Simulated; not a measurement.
Input:

Input:
```yaml
crystal:
  lattice:
    - [6.3933533507, 0.0, 0.0]
    - [0.0, 6.3322384312, 0.0]
    - [-2.5016391896, 0.0, 5.9208022885]
  atoms:
    - { symbol: Sb, position: [0.1450624403, 0.3656784753, 0.376665751] }
    - { symbol: Sb, position: [0.8549375597, 0.6343215247, 0.623334249] }
    - { symbol: Sb, position: [0.8549375597, 0.8656784753, 0.123334249] }
    - { symbol: Sb, position: [0.1450624403, 0.1343215247, 0.876665751] }
    - { symbol: Ru, position: [0.2873247489, 0.9948077405, 0.299659642] }
    - { symbol: Ru, position: [0.7126752511, 0.0051922595, 0.700340358] }
    - { symbol: Ru, position: [0.7126752511, 0.4948077405, 0.200340358] }
    - { symbol: Ru, position: [0.2873247489, 0.5051922595, 0.799659642] }
    - { symbol: Se, position: [0.3494335608, 0.6333927572, 0.1810724175] }
    - { symbol: Se, position: [0.6505664392, 0.3666072428, 0.8189275825] }
    - { symbol: Se, position: [0.6505664392, 0.1333927572, 0.3189275825] }
    - { symbol: Se, position: [0.3494335608, 0.8666072428, 0.6810724175] }
kpoints:
  mp_grid: { grid: [5, 5, 5] }
hamiltonian:
  xc: r2scan
  pseudopotentials: { kind: paw }
scf:
  occupations: { method: gaussian, width: 0.01 }
relax:
  f_tol: 0.01
  max_steps: 60
  cell: { stress_tol: 0.015 }
output: { eigenvalues: true }
```

Output (shortened):

```
Pseudopotential: Sb, paw, valence charge 15
Pseudopotential: Ru, paw, valence charge 16
Pseudopotential: Se, paw, valence charge 16
Functional definition: r2SCAN
Crystal: 12 atoms, lattice volume = 239.699 Å³
Basis set: ecut = 500 eV, 6097 PW (Γ), exchange–correlation on 192×192×192 points (64 copies of the dense FFT grid, shifted against one another)
Bands: 113, of which v1, the nominal top of the filled ones, is band 94 counted from 1 (93 counted from 0)
Symmetry: 4 space group operations
Space group: P21/c (ITA 14), of the structure as read, at distance tolerance 6.2e-5 Å
k-points: 39 of 125
SCF 1 converged in 8 iterations: F = -71477.370757 eV  dr2 = 2.05e-8
relax step   1: F+E_penalty+E_count = -71477.37075680 eV  Δ(F+E_penalty+E_count) = +0.000e0 eV  max|allowed force component| = 6.096e-3 eV/Å  Δτ_max = 0.0000 Å  P = -0.007 GPa  Ω = 239.699 Å³  (8 SCF iters, dr2 threshold 1.00e-7 eV, accepted)
Crystal: 12 atoms, lattice volume = 239.655 Å³
Basis set: ecut = 500 eV, 6093 PW (Γ), exchange–correlation on 192×192×192 points (64 copies of the dense FFT grid, shifted against one another)
SCF 2 converged in 7 iterations: F = -71477.370634 eV  dr2 = 1.23e-9
relax step   2: F+E_penalty+E_count = -71477.37063389 eV  Δ(F+E_penalty+E_count) = +1.229e-4 eV  max|allowed force component| = 1.085e-2 eV/Å  Δτ_max = 0.0031 Å  P = +0.020 GPa  Ω = 239.655 Å³  energy of the carried Pulay correction = +1.098e-5 eV  (7 SCF …
Crystal: 12 atoms, lattice volume = 239.689 Å³
SCF 3 converged in 9 iterations: F = -71477.370793 eV  dr2 = 8.32e-12
relax step   3: F+E_penalty+E_count = -71477.37079331 eV  Δ(F+E_penalty+E_count) = -3.652e-5 eV  max|allowed force component| = 1.218e-3 eV/Å  Δτ_max = 0.0009 Å  P =  0.000 GPa  Ω = 239.689 Å³  energy of the carried Pulay correction = +2.408e-6 eV  (9 SCF iters, accepted)
Crystal: 12 atoms, lattice volume = 239.689 Å³
SCF 4 converged in 5 iterations: F = -71477.370792 eV  dr2 = 1.29e-12
relax step   4: F+E_penalty+E_count = -71477.37079153 eV  Δ(F+E_penalty+E_count) = +1.781e-6 eV  max|allowed force component| = 1.218e-3 eV/Å  Δτ_max = 0.0000 Å  P =  0.000 GPa  Ω = 239.689 Å³  stress off target by 3.06e-3 GPa  SCF on the basis re-selected at …
SCF converged after 5 iterations
Stability not checked: this state was not tested for a lower state beside it, because too few of the mixer's solves of this state at the end of the SCF gave a …
Free energy (F): -71477.370792 eV
Harris-Foulkes:  -71477.370792 eV  (|F-HF|=1.46e-11)
Internal energy: -71477.370792 eV  (E = F + TS)
E sigma→0 (E₀):  -71477.370792 eV
Fermi energy:    14.201184 eV
--- Per-component energies (eV) ---
  E_band       = -2554.763102
  E_kinetic    = 3369.847286
  E_local      = -21410.741486  (includes V_loc(G=0)·N_el)
  E_nonlocal   = 460.738595
  E_hartree    = 9472.925715
  E_xc         = -1642.324542
  E_vxc        = -1905.046844  (∫ρ·V_xc dr)
  E_paw        = -40038.821287  (= ΣΔE_a)
  E_vpaw       = -2138.426880  (= ΣTr[D̂ρ^β])
  E_aug_tail   = -0.000477  (compensation charges beyond the density's cutoff)
  E_vtau       = 123.015281  (kinetic-family band-sum trace: ∫τ·v_τ [+ j·A + Jᵃ·Aᵃ] dr)
  E_ewald      = -21682.715840
  E_core_change = -6.278756  (= ΣΔE_core)
  E_smearing   =  0.000000  (= −TS)
  E_closure    =  0.000000  (closes the sum)
  Σ components = -71477.370792   (vs F -71477.370792, Δ=0.00e0)
--- Forces (eV/Å), atoms counted from 1 ---
  atom   1  Sb    -0.00024583     0.00008646     0.00024940
  atom   2  Sb     0.00024583    -0.00008646    -0.00024940
  atom   3  Sb     0.00024583     0.00008646    -0.00024940
  atom   4  Sb    -0.00024583    -0.00008646     0.00024940
  atom   5  Ru    -0.00003824    -0.00027845    -0.00089431
  atom   6  Ru     0.00003824     0.00027845     0.00089431
  atom   7  Ru     0.00003824    -0.00027845     0.00089431
  atom   8  Ru    -0.00003824     0.00027845    -0.00089431
  atom   9  Se    -0.00072005     0.00121793     0.00035630
  atom  10  Se     0.00072005    -0.00121793    -0.00035630
  atom  11  Se     0.00072005     0.00121793    -0.00035630
  atom  12  Se    -0.00072005    -0.00121793     0.00035630
  max |Σ_I F_I| component: 4.34e-19 eV/Å
--- Stress (GPa, compression-positive) ---
        0.002654       0.000000       0.001385
        0.000000      -0.002118       0.000000
        0.001386       0.000000      -0.001618
  P = ⅓ Tr σ = -0.0004 GPa (-0.004 kbar)
--- Band table (eV; the first three rows and the last of 39) ---
  k-point 0: bands = ["-60.4569", "-60.4567", "-60.4456", "-60.4456", "-35.4133", "-35.4130", "-35.4127", "-35.4120", "-35.4076", "-35.4073", "-35.4073", "-35.4072", "-35.3829", "-35.3822", "-35.3822", "-35.3812", "-35.3697", "-35.3692", "-35.3688", …
  k-point 1: bands = ["-60.4569", "-60.4567", "-60.4456", "-60.4456", "-35.4133", "-35.4130", "-35.4126", "-35.4121", "-35.4076", "-35.4073", "-35.4073", "-35.4072", "-35.3829", "-35.3824", "-35.3819", "-35.3812", "-35.3696", "-35.3692", "-35.3689", …
  k-point 2: bands = ["-60.4568", "-60.4568", "-60.4457", "-60.4457", "-35.4132", "-35.4131", "-35.4124", "-35.4122", "-35.4075", "-35.4074", "-35.4073", "-35.4073", "-35.3828", "-35.3826", "-35.3816", "-35.3814", "-35.3694", "-35.3692", "-35.3691", …
  k-point 38: bands = ["-60.4568", "-60.4568", "-60.4456", "-60.4456", "-35.4132", "-35.4131", "-35.4124", "-35.4122", "-35.4075", "-35.4074", "-35.4073", "-35.4073", "-35.3826", "-35.3824", "-35.3818", "-35.3816", "-35.3695", "-35.3694", "-35.3688", …
--- Relaxed structure (3 steps of the walk, 2 accepted, 1 SCFs on fresh bases) ---
  F+E_penalty+E_count = -71477.37079153 eV   max|allowed force component| = 1.218e-3 eV/Å   (the final SCF, on the basis selected at the relaxed cell)
  cell:  # Å, volume = 239.6894 Å³
    - [6.391926856067205, 0.0, -0.0005554819015633901]
    - [0.0, 6.332083971798321, 0.0]
    - [-2.5015954447375135, 0.0, 5.922244004811938]
  atoms:
    - { symbol: Sb, position: [0.1450787904211841, 0.36559545688431827, 0.37679427251286185] }
    - { symbol: Sb, position: [0.854921209578816, 0.6344045431156818, 0.6232057274871381] }
    - { symbol: Sb, position: [0.8549212095788159, 0.8655954568843183, 0.1232057274871381] }
    - { symbol: Sb, position: [0.14507879042118416, 0.13440454311568184, 0.8767942725128618] }
    - { symbol: Ru, position: [0.28731955466952697, 0.9947743594958458, 0.29961444090907446] }
    - { symbol: Ru, position: [0.7126804453304733, 0.005225640504154315, 0.7003855590909257] }
    - { symbol: Ru, position: [0.7126804453304731, 0.49477435949584575, 0.2003855590909255] }
    - { symbol: Ru, position: [0.2873195546695269, 0.5052256405041544, 0.7996144409090743] }
    - { symbol: Se, position: [0.3492979393808813, 0.6333734945368696, 0.18096135128952637] }
    - { symbol: Se, position: [0.650702060619119, 0.3666265054631305, 0.8190386487104735] }
    - { symbol: Se, position: [0.6507020606191187, 0.13337349453686959, 0.3190386487104736] }
    - { symbol: Se, position: [0.34929793938088133, 0.8666265054631306, 0.6809613512895265] }
```

Cost: very roughly 7 core-minutes on shared cores.

Space group P2_1/c. The workflow started from a Materials Project entry (that database holds measured and hypothetical structures alike); the Crystallography Open Database copy checked does not list it. Its standing as an ambient phase is unchecked. The r²SCAN relaxation kept the symmetry of its start; its stability against distortions is not shown here. The run is not spin-polarised. Scalar-relativistic: spin–orbit coupling is off unless named, which matters more the heavier the elements.

Potentials: the later of the program's two PAW sets.

The program is a plane-wave DFT code.
